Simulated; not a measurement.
**Convex hull of Be–H**

Theory: DFT PBE, scalar-relativistic, plane waves, PAW. Settings: cutoff 420 eV, Γ-centred meshes spaced at most about 0.3 Å⁻¹, and about 0.25 Å⁻¹ or finer for metals (2π included), Gaussian smearing. No spin polarisation.

The zero of energy is the elements' standard structures at the same level (H₂ as a molecule); no fitted shifts are applied.

All energies are static (0 K, no zero-point motion). Weakly bound directions are ill-defined at this level, which has no dispersion term (Be3H2 R-3m, Be3H8 P-3m1, BeH3 Pm, BeH4 P4/mmm, BeH8 R3m). Kohn–Sham gaps at this level usually fall short of measured ones. With hydrogen, zero-point motion can shift formation energies by some tens of meV/atom.

Database cells and invented structures were relaxed alike (other known phases may be missing); the table has the lowest at each composition (cells that fell apart into unbonded atoms are left out). The Crystallography Open Database lists cells of BeH2 in space groups or compositions that no row was matched to. With those missing, distances from the hull are lower bounds, and a phase on this hull needn't be on the true one.

```tsv
phase	lowest structure	reached from	V (Å³/atom)	ΔE_f (eV/atom)	above hull (eV/atom, at least)	gap on mesh (eV)
Be4H	P-1 (No. 2)	a relaxed cell, shaken at random and relaxed again	8.3	0.142	0.161	0.00
Be3H	Cm (No. 8)	a relaxed cell, shaken at random and relaxed again	7.6	0.254	0.278	0.00
Be2H	P-1 (No. 2)	random cell without symmetry	7.0	0.269	0.301	0.00
Be3H2	R-3m (No. 166)	tetradymite type (R-3m)	9.0	0.215	0.254	0.00
BeH	Pnma (No. 62)	TmNi type (Pnma)	6.5	0.269	0.317	0.00
Be2H3	P1 (No. 1)	a relaxed cell, shaken at random and relaxed again	7.9	0.075	0.133	1.99
Be4H7	Cmmm (No. 65)	3-, 4-connected net, bridging atoms on its edges	13.6	0.231	0.292	0.00
BeH2	Cc (No. 9)	a relaxed cell, shaken at random and relaxed again	10.3	-0.064	0.000	5.31
Be3H8	P-3m1 (No. 164)	random cell	6.4	0.524	0.577	0.00
BeH3	Pm (No. 6)	random cell with space group Pm	11.3	0.321	0.369	0.00
BeH4	P4/mmm (No. 123)	random cell	6.1	0.537	0.575	0.00
BeH8	R3m (No. 160)	random cell	24.3	0.198	0.220	5.55
```

On the hull of the phases computed: BeH2. Invented structures that reach it: BeH2.

Be2H3 in this cell would release 133 meV/atom by parting into 10.0 % Be + 90.0 % BeH2 (shares of atoms). Be4H in this cell would release 161 meV/atom by parting into 70.0 % Be + 30.0 % BeH2 (shares of atoms). BeH8 in this cell would release 220 meV/atom by parting into 66.7 % H₂ gas + 33.3 % BeH2 (shares of atoms). Some structure types and database cells were kept out of the candidates from the start, so a known form may be missing.
